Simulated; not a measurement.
antiAuCu3-structured Th3Co

Method: PBEsol, scalar-relativistic; collinear spin; PAW, 420 eV, Γ-centred 8×8×8 mesh, 0.05 eV Gaussian smearing. The datasets are the program's generated set soft_2.

```cif
data_structure
_symmetry_space_group_name_H-M 'Pm-3m'
_symmetry_Int_Tables_number 221
_cell_length_a 4.6737
_cell_length_b 4.6737
_cell_length_c 4.6737
_cell_angle_alpha 90.000
_cell_angle_beta 90.000
_cell_angle_gamma 90.000
_cell_volume 102.09
loop_
_atom_site_label
_atom_site_type_symbol
_atom_site_symmetry_multiplicity
_atom_site_Wyckoff_symbol
_atom_site_fract_x
_atom_site_fract_y
_atom_site_fract_z
_atom_site_occupancy
Th1 Th 3 c 0.00000 0.50000 0.50000 1
Co1 Co 1 a 0.00000 0.00000 0.00000 1
```

The start was a prototype's sites filled with these elements, not a measured cell.

Magnetic state: ferromagnetic, site spin moments Co 1.44 μB.

Question: Which orbitals carry the states at the Fermi level, and how many states are there?

Answer: Within 0.1 eV of it: Th 6d 42 %, Co 3d 33 %, Th 5f 18 % (shares among the projected shells; no valence p shell of Th is among them; no valence p shell of Co is among them). The density of states at the Fermi level is about 7.7 states/eV per cell, averaged over 0.3 eV.

Density of states (tetrahedra, averaged over 0.4 eV; states/eV per cell of 4 atoms; energy in eV from the Fermi level):

```json
{"E (eV)": "-5.25", "DOS": "0.0"}
{"E (eV)": "-4.85", "DOS": "0.1"}
{"E (eV)": "-4.45", "DOS": "0.3"}
{"E (eV)": "-4.05", "DOS": "0.7"}
{"E (eV)": "-3.65", "DOS": "1.3"}
{"E (eV)": "-3.25", "DOS": "1.9"}
{"E (eV)": "-2.85", "DOS": "2.6"}
{"E (eV)": "-2.45", "DOS": "5.2"}
{"E (eV)": "-2.05", "DOS": "8.1"}
{"E (eV)": "-1.65", "DOS": "8.5"}
{"E (eV)": "-1.25", "DOS": "4.9"}
{"E (eV)": "-0.85", "DOS": "6.1"}
{"E (eV)": "-0.45", "DOS": "8.1"}
{"E (eV)": "-0.05", "DOS": "7.6"}
{"E (eV)": "0.35", "DOS": "6.8"}
{"E (eV)": "0.75", "DOS": "6.3"}
{"E (eV)": "1.15", "DOS": "7.9"}
{"E (eV)": "1.55", "DOS": "9.1"}
{"E (eV)": "1.95", "DOS": "15.1"}
{"E (eV)": "2.35", "DOS": "12.1"}
{"E (eV)": "2.75", "DOS": "13.1"}
{"E (eV)": "3.15", "DOS": "17.1"}
{"E (eV)": "3.55", "DOS": "15.8"}
{"E (eV)": "3.95", "DOS": "10.8"}
```

These numbers lack spin–orbit coupling. The run wasn't fully tested for a lower electronic state. Site moments are of spin, integrated over atomic spheres. Only parallel moments were tried, so the real magnetic order may be another.

The run behind this (4 atoms in its input, 3 SCF iterations) took 20 s of wall time on 4 threads (processor not recorded). The program was a development build.
